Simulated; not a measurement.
Sn:
```
CELL_PARAMETERS angstrom
      2.92696     0.00000     0.00000
      0.00000     2.92696     0.00000
      0.00000     0.00000    26.00000
ATOMIC_POSITIONS crystal
  Sn 0.00000 0.00000 0.50000
```
Free-standing layer in the xy plane with vacuum along z and no interaction between images.

Relaxed with r²SCAN+D4. Special points in fractions of this cell's reciprocal vectors: M (0.500, 0.500, 0.000); Γ (0.000, 0.000, 0.000); X (0.000, 0.500, 0.000).

**Question.** List the band energies nearest the Fermi level at these points for DFT-r²SCAN+D4 with spin–orbit coupling with PAW potentials.

**Answer.** In eV from the Fermi level; about four levels below and three above (degenerate sets whole), none deeper than 8.9 eV; … stands for higher levels left out; points with the same levels are listed once.

| k | below | above |
|---|---|---|
| M | -1.40 -1.40 -0.94 -0.94 | … |
| Γ | -2.35 -2.35 | 3.40 3.40 4.35 4.35 |
| X | -6.27 -6.27 -4.07 -4.07 | 1.05 1.05 … |

Space group P4/mmm (flat square-type). The layer was typed in or built on a layer type; whether it exists free-standing was not checked. It is flat by the symmetry kept. Symmetry was held in the r²SCAN+D4 relaxation; its stability against distortions is not shown here. The pairwise dispersion correction was not fitted to metals.

Potentials: the later of the program's two PAW sets.
